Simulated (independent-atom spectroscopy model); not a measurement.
**X-ray reflectivity of Be / GaN**

Simulated: specular X-ray reflectivity by Parratt recursion with Névot-Croce roughness and Henke factors; no beam divergence or background; θ is the grazing angle of incidence, not 2θ. Photon energy 17479.3 eV; layers from the top.

```csv
layer,density (g/cm³),thickness (nm),roughness of its top (nm)
Be,1.65,12.3,0.81
GaN,6.15,substrate,0.18
```

(θ (°), log₁₀ R): (0.090, -0.01), (0.130, -0.07), (0.170, -0.70), (0.210, -1.45), (0.250, -2.19), (0.290, -2.41), (0.330, -2.45), (0.370, -2.76), (0.410, -3.21), (0.450, -3.30), (0.490, -3.28), (0.530, -3.48), (0.570, -3.78), (0.610, -3.87), (0.650, -3.87), (0.690, -4.01), (0.730, -4.21), (0.770, -4.30), (0.810, -4.34), (0.850, -4.43), (0.890, -4.57), (0.930, -4.66), (0.970, -4.71), (1.010, -4.79), (1.050, -4.89), (1.090, -4.97), (1.130, -5.03), (1.170, -5.11), (1.210, -5.18), (1.250, -5.26), (1.290, -5.32), (1.330, -5.39), (1.370, -5.46), (1.410, -5.52), (1.450, -5.59), (1.490, -5.65), (1.530, -5.71), (1.570, -5.77), (1.610, -5.83), (1.650, -5.90)

The reflectivity stays below one half from 0.17° on. Away from its ends the grid shows no minima deeper than 0.02 in log₁₀ R, and log₁₀ R is -5.9 at 1.65°.
